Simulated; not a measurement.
Formation energies in the Au–Cu system, lowest calculated structure of each composition. Computed with PBEsol (plane waves to 420 eV, PAW, scalar-relativistic). Element references, the lowest calculated here: Au (Fm-3m), Cu (Fm-3m).

| phase | x(Cu) | space group | E_f (eV/atom) |
|---|---|---|---|
| Au | 0.000 | Fm-3m | 0.00 |
| CuAu3 | 0.250 | Pmmm | -0.03 |
| CuAu2 | 0.333 | I4/mmm | -0.04 |
| CuAu | 0.500 | P4/mmm | -0.05 |
| Cu2Au | 0.667 | I4/mmm | -0.02 |
| Cu3Au | 0.750 | Pm-3m | -0.04 |
| Cu | 1.000 | Fm-3m | 0.00 |

Construct the convex hull: which compounds lie on it, and how far above it are the others?

For CuAu2, Cu2Au, CuAu3 a lower structure may exist, so their energies are upper bounds. On the hull of the energies in the table: CuAu2, CuAu and Cu3Au, each by only about 0.01 eV/atom, too little to be sure of. CuAu3 lies on the line between Au and CuAu2 within rounding. Cu2Au, in the structure calculated, is 0.03 eV/atom above.

Hull of the energies calculated here, no anion corrections, zero temperature, no zero-point energy; an uncalculated phase could lie lower. Values are rounded to 0.01 eV/atom. Not shown to be the ambient phase of their composition (a lower form may be missing, and a cell relaxed within its start's symmetry can be a saddle point): CuAu2 (I4/mmm), Cu2Au (I4/mmm), CuAu3 (Pmmm). Spin-orbit coupling is missing from these energies, which matters for elements this heavy. The compounds carry no spin polarisation.
